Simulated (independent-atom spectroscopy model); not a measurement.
## X-ray reflectivity of Pt / Ti / BaTiO₃ / GaAs / GaN

Model calculation of the specular X-ray reflectivity by Parratt recursion with Névot-Croce roughness and Henke factors; no beam divergence or background; θ is the grazing angle of incidence, not 2θ. Photon energy 8047.8 eV; layers from the top.

```
 layer  density (g/cm³)  thickness (nm)  roughness of its top (nm)
    Pt            18.68            2.74                       0.37
    Ti             3.87            2.94                       0.65
BaTiO₃             5.65            14.3                       0.84
  GaAs              4.8            26.3                       0.56
   GaN             6.15       substrate                       0.67
```

(θ (°), log₁₀ R): (0.070, -0.01), (0.090, -0.02), (0.110, -0.02), (0.130, -0.03), (0.150, -0.03), (0.170, -0.04), (0.190, -0.04), (0.210, -0.05), (0.230, -0.06), (0.250, -0.07), (0.270, -0.08), (0.290, -0.10), (0.310, -0.15), (0.330, -0.23), (0.350, -0.28), (0.370, -0.42), (0.390, -0.54), (0.410, -0.50), (0.430, -0.56), (0.450, -0.63), (0.470, -0.62), (0.490, -0.65), (0.510, -0.76), (0.530, -0.83), (0.550, -0.82), (0.570, -0.84), (0.590, -0.91), (0.610, -0.94), (0.630, -0.92), (0.650, -0.95), (0.670, -1.02), (0.690, -1.10), (0.710, -1.12), (0.730, -1.14), (0.750, -1.21), (0.770, -1.28), (0.790, -1.30), (0.810, -1.30), (0.830, -1.33), (0.850, -1.41)

The reflectivity stays below one half from 0.37° on. Away from its ends the grid shows 1 minimum deeper than 0.02 in log₁₀ R, and log₁₀ R is -1.4 at 0.85°.
